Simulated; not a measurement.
```cif
data_C4Si4
_chemical_formula_sum 'Si4 C4'
_space_group_name_H-M_alt 'Pnma'
_space_group_IT_number 62
_space_group_name_Hall '-P 2ac 2n'
_cell_length_a 5.81410
_cell_length_b 3.12515
_cell_length_c 5.18905
_cell_angle_alpha 90.000
_cell_angle_beta 90.000
_cell_angle_gamma 90.000
loop_
_atom_site_label
_atom_site_type_symbol
_atom_site_symmetry_multiplicity
_atom_site_Wyckoff_symbol
_atom_site_fract_x
_atom_site_fract_y
_atom_site_fract_z
_atom_site_occupancy
Si1 Si 4 c 0.15937 0.25000 0.40411 1
C1 C 4 c 0.32462 0.25000 0.10391 1
```

Problem. Do the factor-group analysis of the Γ-point phonons.

Solution. Point group mmm, 8 atoms in the primitive cell, 24 modes. Γ = 4Ag + 2B1g + 4B2g + 2B3g + 2Au + 4B1u + 2B2u + 4B3u. Acoustic: B1u + B2u + B3u. IR active: 3B1u + B2u + 3B3u. Raman active: 4Ag + 2B1g + 4B2g + 2B3g. Silent: 2Au. (Labels as in phonopy's character tables, standard setting.)

Relaxed structure: PBEsol, not spin-polarised, no dispersion term. The cell is a decorated prototype, which may or may not be a known phase. Worked out with spglib and pymatgen to 0.01 Å.
